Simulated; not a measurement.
LaGe$_{2}$Ru$_{2}$:
Space group I4/mmm (No. 139); a = 4.325 Å, b = 4.325 Å, c = 10.193 Å, α = 90.00°, β = 90.00°, γ = 90.00°

```tsv
atom	site	symmetry	x	y	z
La	2a	4/mmm	0.0000	0.0000	0.0000
Ge	4e	4mm	0.0000	0.0000	0.3642
Ru	4d	-4m2	0.0000	0.5000	0.2500
```
(The calculation used a cell of 5 atoms; values per cell refer to that cell.)

Relaxed with PBE.

Problem. Which orbitals make up the states near the Fermi level in DFT-PBE with PAW potentials?

Solution. Within 0.5 eV of the Fermi level: Ru 4d 51 %, La 5d 22 %, Ge 4p 15 %. Projections are on Löwdin-orthogonalised atomic valence shells; empty p or d shells of many metals are not among them.

Problem. Tabulate the density of states.

Solution. States/eV per cell of 5 atoms, in 0.25 eV bins, energy from the Fermi level.

| E (eV) | total | Ru 4d | La 4f | Ge 4p |
|---|---|---|---|---|
| -7.85 | 1.81 | 0.34 | 0.01 | 0.10 |
| -7.60 | 0.29 | 0.05 | 0.00 | 0.02 |
| -7.35 | 0.00 | 0.00 | 0.00 | 0.00 |
| -7.10 | 0.00 | 0.00 | 0.00 | 0.00 |
| -6.85 | 0.00 | 0.00 | 0.00 | 0.00 |
| -6.60 | 0.00 | 0.00 | 0.00 | 0.00 |
| -6.35 | 0.00 | 0.00 | 0.00 | 0.00 |
| -6.10 | 0.00 | 0.00 | 0.00 | 0.00 |
| -5.85 | 0.00 | 0.00 | 0.00 | 0.00 |
| -5.60 | 0.00 | 0.00 | 0.00 | 0.00 |
| -5.35 | 0.00 | 0.00 | 0.00 | 0.00 |
| -5.10 | 0.09 | 0.03 | 0.00 | 0.04 |
| -4.85 | 1.10 | 0.37 | 0.00 | 0.46 |
| -4.60 | 3.15 | 1.12 | 0.01 | 1.26 |
| -4.35 | 3.08 | 1.05 | 0.01 | 1.29 |
| -4.10 | 2.73 | 0.92 | 0.01 | 1.16 |
| -3.85 | 3.71 | 1.70 | 0.02 | 1.36 |
| -3.60 | 3.80 | 2.12 | 0.02 | 1.19 |
| -3.35 | 4.40 | 2.25 | 0.02 | 1.54 |
| -3.10 | 4.96 | 2.78 | 0.02 | 1.47 |
| -2.85 | 6.67 | 3.84 | 0.04 | 1.96 |
| -2.60 | 7.53 | 4.77 | 0.06 | 1.89 |
| -2.35 | 6.05 | 3.72 | 0.05 | 1.41 |
| -2.10 | 3.01 | 1.97 | 0.03 | 0.65 |
| -1.85 | 5.01 | 3.71 | 0.04 | 0.68 |
| -1.60 | 5.55 | 4.08 | 0.05 | 0.67 |
| -1.35 | 7.23 | 5.59 | 0.06 | 0.66 |
| -1.10 | 6.93 | 5.58 | 0.08 | 0.53 |
| -0.85 | 5.80 | 4.58 | 0.09 | 0.54 |
| -0.60 | 5.38 | 4.20 | 0.08 | 0.50 |
| -0.35 | 3.45 | 2.14 | 0.06 | 0.49 |
| -0.10 | 2.56 | 1.36 | 0.07 | 0.36 |
| 0.15 | 2.21 | 0.93 | 0.09 | 0.40 |
| 0.40 | 2.37 | 0.89 | 0.14 | 0.39 |
| 0.65 | 1.89 | 0.67 | 0.18 | 0.28 |
| 0.90 | 2.37 | 0.84 | 0.25 | 0.36 |
| 1.15 | 3.64 | 1.73 | 0.34 | 0.46 |
| 1.40 | 4.92 | 2.53 | 0.53 | 0.74 |
| 1.65 | 5.59 | 2.33 | 1.28 | 0.76 |
| 1.90 | 3.40 | 0.66 | 1.72 | 0.32 |
| 2.15 | 12.81 | 0.72 | 10.71 | 0.40 |

The first step of the workflow began from a Materials Project structure, measured or hypothetical; the Crystallography Open Database copy checked does not list it. Its standing as an ambient phase is unchecked. Symmetry was held in the PBE relaxation; of distortions, only those at the zone centre were tested. No spin polarisation was allowed. Spin–orbit coupling is left out wherever it is not named.

Potentials: the later of the program's two PAW sets.
